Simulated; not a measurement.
K2NaInF6 in space group Fm-3m (No. 225; K on 8c, Na on 4b, In on 4a, F on 24e) at seven volumes, PBEsol in a plane-wave PAW code, atoms relaxed at each in a fixed cubic cell. One row is withheld.

| V (Å³/atom) | P (GPa) | gap on the k-mesh (eV) |
|---|---|---|
| 14.376 | 5.04 | 5.77 |
| 14.849 | 3.02 | 5.65 |
| 15.323 | ? | ? |
| 15.797 | -0.01 | 5.43 |
| 16.271 | -1.13 | 5.32 |
| 16.745 | -2.04 | 5.22 |
| 17.219 | -2.77 | 5.14 |

**Question.** Fit the shown pressures and predict the withheld one.

**Answer.** Third-order Birch–Murnaghan: P = (3/2)B₀(x^(7/2) − x^(5/2))[1 + (3/4)(B′ − 4)(x − 1)] with x = (V₀/V)^(2/3). Least squares on the six rows gives V₀ = 15.792 Å³/atom, B₀ = 41.07 GPa, B′ = 5.70. At V = 15.323, x = 1.0203 and P = 1.35 GPa. The run itself gave 1.35 GPa.

**Question.** Do the same for the gap.

**Answer.** A parabola in y = ln(V/V₀) gives E_g = 5.43 + (-3.5)y + (2)y² eV; at y = -0.0301 that is 5.54 eV. The run gave 5.54 eV.

The workflow started from a Materials Project entry (that database holds measured and hypothetical structures alike); the Crystallography Open Database copy checked does not list it. Its standing as an ambient phase is unchecked. The cell was relaxed with PBEsol under the symmetry of its start; whether a distortion lowers the energy is not shown. Scalar-relativistic: spin–orbit coupling is off unless named, which matters more the heavier the elements.

Potentials: the later of the program's two PAW sets.
